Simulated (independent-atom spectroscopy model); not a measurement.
**X-ray reflectivity of W / ZrN / InP**

Model calculation of the specular X-ray reflectivity by Parratt recursion with Névot-Croce roughness and Henke factors; no beam divergence or background; θ is the grazing angle of incidence, not 2θ. Photon energy 17479.3 eV; layers from the top.

| layer | density (g/cm³) | thickness (nm) | roughness of its top (nm) |
| --- | --- | --- | --- |
| W | 18.54 | 7.38 | 0.91 |
| ZrN | 6.17 | 55.6 | 0.72 |
| InP | 4.81 | substrate | 0.81 |

(θ (°), log₁₀ R): (0.060, -0.02), (0.070, -0.03), (0.080, -0.03), (0.090, -0.03), (0.100, -0.04), (0.110, -0.04), (0.120, -0.05), (0.130, -0.05), (0.140, -0.06), (0.150, -0.07), (0.160, -0.08), (0.170, -0.10), (0.180, -0.11), (0.190, -0.13), (0.200, -0.15), (0.210, -0.17), (0.220, -0.20), (0.230, -0.24), (0.240, -0.28), (0.250, -0.34), (0.260, -0.40), (0.270, -0.47), (0.280, -0.58), (0.290, -0.68), (0.300, -0.82), (0.310, -1.00), (0.320, -1.15), (0.330, -1.37), (0.340, -1.66), (0.350, -1.90), (0.360, -2.32), (0.370, -2.77), (0.380, -2.87), (0.390, -2.88), (0.400, -2.52), (0.410, -2.40), (0.420, -2.34), (0.430, -2.22), (0.440, -2.21), (0.450, -2.24), (0.460, -2.21), (0.470, -2.25), (0.480, -2.34), (0.490, -2.37), (0.500, -2.43), (0.510, -2.58), (0.520, -2.67), (0.530, -2.76), (0.540, -2.95), (0.550, -3.14), (0.560, -3.27), (0.570, -3.55), (0.580, -3.94), (0.590, -4.21), (0.600, -4.84), (0.610, -5.85), (0.620, -4.96), (0.630, -4.58), (0.640, -4.16), (0.650, -4.02)

The reflectivity stays below one half from 0.25° on. Away from its ends the grid shows 3 minima deeper than 0.02 in log₁₀ R, and log₁₀ R is -4.0 at 0.65°. Above the critical angle this step would barely resolve the fastest fringes.
